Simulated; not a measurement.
## Property card for Ga

Ga:
```
CELL_PARAMETERS angstrom
      2.73345     0.00000     0.00000
      0.00000     3.34690     0.00000
     -1.35609     0.00000     3.97098
ATOMIC_POSITIONS crystal
  Ga 0.36477 0.75000 0.23280
  Ga 0.63523 0.25000 0.76720
```

Space group P2_1/m (No. 11); conventional cell a = 2.733 Å, b = 3.347 Å, c = 4.196 Å, α = 90.00°, β = 108.86°, γ = 90.00°.

Method: r²SCAN (plane waves, PAW). Structure relaxed to zero pressure with the same functional. Other levels are named where they apply.

### Cell and energy

- Volume per atom: 18.16 Å³
- Density: 6.37 g/cm³

### Electronic structure

* **Electronic character**: metallic (no gap)
* **Density of states at the Fermi level**: 0.31 states/eV per atom (mean over ±0.08 eV)
* **Gap with spin–orbit coupling**: none (metallic)

### Mechanics

* **Bulk modulus (Birch–Murnaghan fit)**: 61.3 GPa
* **Pressure derivative B′**: 5.1

### Phonons

* **Highest zone-centre frequency**: 190 cm⁻¹
* **Zone-centre stability**: no imaginary mode at Γ

The workflow started from a Materials Project entry (that database holds measured and hypothetical structures alike); the Crystallography Open Database files this formula in space group No. 63, but the cells were not matched. It is not the phase usual at ambient conditions (space group No. 64). The cell lies within 0.08 Å of space group Cmcm, so the lower symmetry may be a remainder of the relaxation. The r²SCAN relaxation kept the symmetry of its start. As this level gives no gap, phonon frequencies hold no LO–TO term and depend on the k-mesh and smearing (Fermi–Dirac, 0.1 eV here). Axis ratios of metals converge slowly with the k-mesh, so a and c are less sure than the volume. Scalar-relativistic: spin–orbit coupling is off unless named, which matters more the heavier the elements.

Potentials: the earlier of the program's two PAW sets. The files were generated under PBE; for other functionals the program regenerates the frozen cores, and for LDA and PBEsol the local potential too.
